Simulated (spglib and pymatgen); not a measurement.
# TiO₂: a form to analyse

```yaml
crystal:
  lattice:
    - [4.54535, 0.00000, 0.00000]
    - [0.00000, 5.51962, 0.00000]
    - [0.00000, 0.00000, 4.90920]
  atoms:
    - { symbol: Ti, position: [0.50000, 0.67299, 0.75000] }
    - { symbol: Ti, position: [0.50000, 0.32701, 0.25000] }
    - { symbol: Ti, position: [0.00000, 0.82701, 0.25000] }
    - { symbol: Ti, position: [0.00000, 0.17299, 0.75000] }
    - { symbol: O, position: [0.72855, 0.61828, 0.08135] }
    - { symbol: O, position: [0.27145, 0.38172, 0.91865] }
    - { symbol: O, position: [0.77145, 0.88172, 0.58135] }
    - { symbol: O, position: [0.22855, 0.11828, 0.41865] }
    - { symbol: O, position: [0.22855, 0.88172, 0.91865] }
    - { symbol: O, position: [0.77145, 0.11828, 0.08135] }
    - { symbol: O, position: [0.27145, 0.61828, 0.41865] }
    - { symbol: O, position: [0.72855, 0.38172, 0.58135] }
```

### Question
Compute the reciprocal basis b1, b2, b3 (a_i·b_j = 2π δ_ij).

### Answer
rows in 1/Å:
```
1.3823  0.0000  0.0000
0.0000  1.1383  0.0000
0.0000  0.0000  1.2799
```

Zone volume 2.014 Å⁻³.

### Question
How many irreducible k-points remain of a Γ-centred 7×6×7 mesh, with time reversal?

### Answer
64 of 294.

The structure is the DFT-relaxed one (GGA, GGA+U or r2SCAN) of Materials Project entry mp-1439. Worked out with spglib and pymatgen to 0.01 Å.
